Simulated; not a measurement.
```
SiC
1.0
    3.06567     0.00000     0.00000
   -1.53284     2.65495     0.00000
    0.00000     0.00000     7.03113
Si C
3 3
Cartesian
 -0.76642   1.32747   2.34371
  0.76642   1.32747   4.68742
  1.53284   0.00000   0.00000
 -0.76642   1.32747   5.85928
  0.76642   1.32747   1.17186
  1.53284   0.00000   3.51557
```

Task: Compute the reciprocal basis b1, b2, b3 (a_i·b_j = 2π δ_ij).

Result: rows in 1/Å:
```
2.0495  1.1833  0.0000
0.0000  2.3666  0.0000
0.0000  0.0000  0.8936
```

Zone volume 4.334 Å⁻³.

Task: How many irreducible k-points remain of a Γ-centred 12×12×6 mesh, with time reversal?

Result: 76 of 864.

Task: Which high-symmetry points and path would a band plot use?

Result: One answer among several that fit: the path of Hinuma et al. (seekpath, lattice type hP2): Γ–M, M–K, K–Γ, Γ–A, A–L, L–H, H–A, L–M, H–K.

```
point      k1      k2      k3
-----  ------  ------  ------
Γ      0.0000  0.0000  0.0000
M      0.5000  0.0000  0.0000
K      0.3333  0.3333  0.0000
A      0.0000  0.0000  0.5000
L      0.5000  0.0000  0.5000
H      0.3333  0.3333  0.5000
```

The structure was relaxed: PBEsol, not spin-polarised, no dispersion term. The cell is a decorated prototype, which may or may not be a known phase. Worked out with spglib and pymatgen to 0.01 Å.
